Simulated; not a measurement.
Co3Sn2S2:
```yaml
crystal:
  lattice:
    - [2.68065, 1.54768, 4.33726]
    - [-2.68065, 1.54768, 4.33726]
    - [0.00000, -3.09535, 4.33726]
  atoms:
    - { symbol: Co, position: [0.50000, 0.00000, 0.00000] }
    - { symbol: Co, position: [0.00000, 0.50000, 0.00000] }
    - { symbol: Co, position: [0.00000, 0.00000, 0.50000] }
    - { symbol: Sn, position: [0.50000, 0.50000, 0.50000] }
    - { symbol: Sn, position: [0.00000, 0.00000, 0.00000] }
    - { symbol: S, position: [0.71954, 0.71954, 0.71954] }
    - { symbol: S, position: [0.28046, 0.28046, 0.28046] }
```
The run is spin-polarised; directions of the spins, atom by atom: ↑ ↑ ↑ 0 0 0 0.

Relaxed with r²SCAN. Special points in fractions of this cell's reciprocal vectors: Γ (0.000, 0.000, 0.000); T (0.500, 0.500, 0.500); H2 (0.748, 0.252, 0.500); H0 (0.500, -0.252, 0.252); L (0.500, 0.000, 0.000); S0 (0.376, -0.376, 0.000); S2 (0.624, 0.000, 0.376); F (0.500, 0.000, 0.500).

Q: List the band energies nearest the Fermi level at these points for the unnamed program at the r²SCAN level (PAW).

A: In eV from the Fermi level; about four levels below and three above (degenerate sets whole), none deeper than 8.9 eV; points with the same levels are listed once.

```tsv
k	below	above
Γ ↑	-0.98 -0.98 -0.64 -0.03 -0.03	0.25 0.91 3.66 3.66
T ↑	-1.02 -1.02 -0.64 -0.34 -0.34	0.11 0.11 1.68
H2 ↑	-1.15 -1.15 -0.81 -0.13	0.10 1.86 2.64
L ↑	-1.13 -1.07 -0.40 -0.02	0.16 0.61 1.56
S0 ↑	-1.09 -0.95 -0.87 -0.38	0.43 1.84 1.96
F ↑	-1.22 -1.13 -0.86 -0.50	0.79 1.31 2.45
Γ ↓	-1.27 -1.27 -0.94 -0.76 -0.76	0.65 0.71 0.71
T ↓	-0.82 -0.82 -0.49 -0.49	0.83 1.06 1.06
H2 ↓	-0.90 -0.73 -0.60 -0.56	0.67 0.84 2.09
L ↓	-1.05 -1.05 -0.76 -0.72 -0.31	0.56 0.88 1.05
S0 ↓	-0.98 -0.98 -0.67 -0.63 -0.44	0.50 0.85 2.10
F ↓	-0.86 -0.82 -0.68 -0.68	0.61 1.05 1.59
```

Space group R-3m. The workflow started from a Materials Project entry (that database holds measured and hypothetical structures alike); the Crystallography Open Database files this formula in space group No. 166, but the cells were not matched. Its standing as an ambient phase is unchecked. The r²SCAN relaxation kept the symmetry of its start; whether a distortion lowers the energy is not shown. Magnetic state: ferromagnetic, not a proven ground state. Other orbital occupations within this spin state were not tried. No Hubbard U is applied. The compound may be a true metal, but semilocal functionals without U, or a wrong spin order, can also close a gap. Point labels follow the rhombohedral cell of the run. Spin–orbit coupling is left out wherever it is not named.

Potentials: the later of the program's two PAW sets.
